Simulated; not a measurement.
The cell whose phonons are given is a generated cell of TiTe2: the first start was made by placing the elements on the sites of a structure type, and the end was not matched to a known phase here, so it may be hypothetical. Known forms of TiTe2 include space group No. 164.

Phonons of a relaxed structure of TiTe2 by density-functional perturbation theory (low response-accuracy setting, no LO–TO term) at Γ and zone-boundary points with q components 0 or ½ of the primitive reciprocal vectors. The numbers are results of PBEsol (plane waves to 420 eV, PAW, scalar-relativistic), not measurements. Γ-centred k-mesh 10×10×10, Fermi–Dirac smearing 0.05 eV. The values are rounded to 5 cm⁻¹; in metals and narrow-gap cells they move by 10 % and more with mesh and smearing.

```
CELL_PARAMETERS angstrom
      0.00000     3.39001     3.39001
      3.39001     0.00000     3.39001
      3.39001     3.39001     0.00000
ATOMIC_POSITIONS crystal
  Ti 0.00000 0.00000 0.00000
  Te 0.25000 0.25000 0.25000
  Te 0.75000 0.75000 0.75000
```

Space group Fm-3m (No. 225), AFLOW prototype AB2_cF12_225_a_c (C1, as in CaF2).

```csv
q,wavenumbers (cm⁻¹; i marks imaginary)
Γ,"0 (×3), 115 (×3), 145 (×3)"
"L (½, 0, 0)","35 (×2), 85, 90, 100 (×2), 115 (×2), 130"
"X (½, ½, 0)","65i, 35i (×2), 70 (×2), 120 (×2), 140, 150"
```

It is dynamically unstable: imaginary modes at X (½, ½, 0) (65i cm⁻¹).

Following the mode at X (½, ½, 0): The pattern moves Ti by 0.00, Te by 1.00 (largest amplitude of each element, relative to the largest of all) and lowers the symmetry to P4₂/nmc (No. 137) in a cell of 6 atoms. On relaxation it does not go back: it reaches P4₂/nmc (No. 137), 0.03 eV/atom below the parent; volume +1.1 %.

TiTe$_{2}$ is modelled in the tetragonal space group P4₂/nmc, origin choice 1 (No. 137), Pearson symbol tP6. Cell: a = b = 4.7800 Å, c = 6.8922 Å, α = β = γ = 90.00°. Ti on 2a sees 4 Te at 2.776 Å and 4 Te at 3.138 Å. Te on 4d is coordinated by 2 Ti at 2.776 Å and 2 Ti at 3.138 Å and 6 Te at 3.436–3.446 Å. (Neighbours: up to the widest gap in distance over summed covalent radii, below 1.35, at either atom; cation-cation and far metal-metal contacts left out.)

No spin polarisation in the result. A magnetic state may lie lower.
